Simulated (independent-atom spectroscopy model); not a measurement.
# Mg₁₄AlCd: electron backscattering and penetration

Material: Mg₁₄AlCd, density 2.244 g/cm³ (from a DFT-relaxed cell). Monte Carlo simulation with 6000 electron tracks, free-atom Dirac elastic cross sections and the Joy-Luo stopping power; no straggling, secondaries or channelling.

Input settings:

```yaml
task: "sem"
elements: ["Mg", "Al", "Cd"]
counts: [14, 1, 1]
density: 2.244   # g/cm^3
beam_energy: [2, 3, 15]   # keV
tilt: 60   # deg
```

Beam tilt 60° from the normal.

| beam (keV) | backscatter coefficient | mean exit energy / beam energy | depth holding 99 % of tracks (nm) | median deposition depth (nm) | radius holding 90 % of exits (nm) |
| --- | --- | --- | --- | --- | --- |
| 2 | 0.40 | 0.69 | 79 | 19 | 58 |
| 3 | 0.40 | 0.70 | 150 | 37 | 110 |
| 15 | 0.41 | 0.73 | 2200 | 580 | 1500 |

Run: 0.58 s of CPU time on 1 thread of Intel(R) Xeon(R) Processor @ 2.60GHz (shared host), peak memory 0.87 GiB.
